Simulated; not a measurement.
Starting cell, Cu$_{3}$Au (Cu3Au type):

```xyz
4
Lattice="3.7348 0.0000 0.0000 0.0000 3.7348 0.0000 0.0000 0.0000 3.7348" Properties=species:S:1:pos:R:3 pbc="T T T"
Cu     0.0000     1.8674     1.8674
Cu     1.8674     1.8674     0.0000
Cu     1.8674     0.0000     1.8674
Au     0.0000     0.0000     0.0000
```

In each cell atom 1 (Cu, nearest neighbour Cu at 2.641 Å; its periodic images, 3.7 Å or more away, move with it) moves by s·(0.707, 0.707, 0.000) (along Cartesian [110]), the rest being held.

Computed with r2SCAN (plane waves to 500 eV, PAW, scalar-relativistic). k mesh 10×10×10 (Γ-centred), Fermi-Dirac smearing 0.05 eV. Energies are smeared free energies. With partly filled bands, energies and forces of such displacements shift with the k mesh and the smearing. On this mesh the relaxed cell isn't quite at rest: it carries a pressure of -0.2 GPa (compression positive) at the zero of the scan. Cu3Au is run without spin polarisation. Cu3Au was relaxed with its symmetry unable to fall. Spin-orbit coupling is left out, though Au is heavy. The zero of ΔE is the undisplaced structure.

Successive frames, forces in eV/Å:

```csv
frame,ΔE (eV/cell),F on Cu1,F on Cu2,F on Cu3,F on Au4
s = -0.260 Å,0.192,"(0.777, 1.396, 0.000)","(-0.383, 0.058, 0.000)","(-0.512, -0.515, 0.000)","(0.119, -0.939, 0.000)"
s = -0.208 Å,0.121,"(0.597, 1.088, 0.000)","(-0.309, 0.043, 0.000)","(-0.373, -0.375, 0.000)","(0.085, -0.756, 0.000)"
s = -0.156 Å,0.067,"(0.435, 0.800, 0.000)","(-0.233, 0.030, 0.000)","(-0.260, -0.260, 0.000)","(0.058, -0.570, 0.000)"
s = -0.104 Å,0.030,"(0.284, 0.526, 0.000)","(-0.156, 0.019, 0.000)","(-0.164, -0.164, 0.000)","(0.035, -0.381, 0.000)"
```

What are the energy and the forces in the next frame, s = -0.052 Å?

ΔE (eV/cell) = 0.007.

```json
[
 {"atom": "Cu1", "Fx": "0.140", "Fy": "0.261", "Fz": "0.000"},
 {"atom": "Cu2", "Fx": "-0.078", "Fy": "0.009", "Fz": "0.000"},
 {"atom": "Cu3", "Fx": "-0.079", "Fy": "-0.079", "Fz": "0.000"},
 {"atom": "Au4", "Fx": "0.017", "Fy": "-0.191", "Fz": "0.000"}
]
```

(For displaced atoms, the force is minus the slope of the energy, and its curvature is a force constant, which sets phonon frequencies.)
